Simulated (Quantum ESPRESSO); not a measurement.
## CaHI (P4/nmm) under strain

```xyz
6
Lattice="4.0233 0.0000 0.0000 0.0000 4.0233 0.0000 0.0000 0.0000 9.3431" Properties=species:S:1:pos:R:3 pbc="T T T"
Ca     0.0000     2.0117     1.2109
Ca     2.0117     0.0000     8.1322
H      2.0117     2.0117     0.0000
H      0.0000     0.0000     0.0000
I      0.0000     2.0117     6.5360
I      2.0117     0.0000     2.8071
```
The cell was made here from a computed Materials Project entry: atoms relaxed in the unchanged cell (PBE without dispersion, pw.x of a modified build of Quantum ESPRESSO, symmetry kept). The parent is CaHI in P4/nmm; whether this form has been observed was not checked. Stability against distortions was not tested. The layers lie 3.7 Å apart; this gap hangs on dispersion, and neither it nor the stacking was checked against the measured crystal.

The last row's change in full: strained by +2 % along the unique axis and by -1 % across it, atoms relaxed (PBE, pw.x of Quantum ESPRESSO); the other rows go along the same path.

Method: field gradients by PBE PAW (JTH datasets; density from pw.x of Quantum ESPRESSO, gradients reconstructed from it by a script), 30 Ha, k-mesh 6×6×3 through Γ. Values are those of the named site's first atom. Cores are frozen. Against all-electron runs on small test molecules, this scheme's |Vzz| missed by −3 to +1 % on H. Ca, I had no test against all-electron runs. Spin–orbit coupling is left out, a limit on I.

Unchanged cell: Vzz Ca (a.u.) = 0.146, Vzz I (a.u.) = -0.133.

### Question
How do these values move along the path (axial strain (%): -2, -1, +1, +2)?

### Answer
| axial strain (%) | Vzz Ca (a.u.) | Vzz I (a.u.) |
|---|---|---|
| -2 | 0.156 | -0.216 |
| -1 | 0.152 | -0.175 |
| 0 | 0.146 | -0.133 |
| +1 | 0.143 | -0.078 |
| +2 | 0.138 | -0.026 |
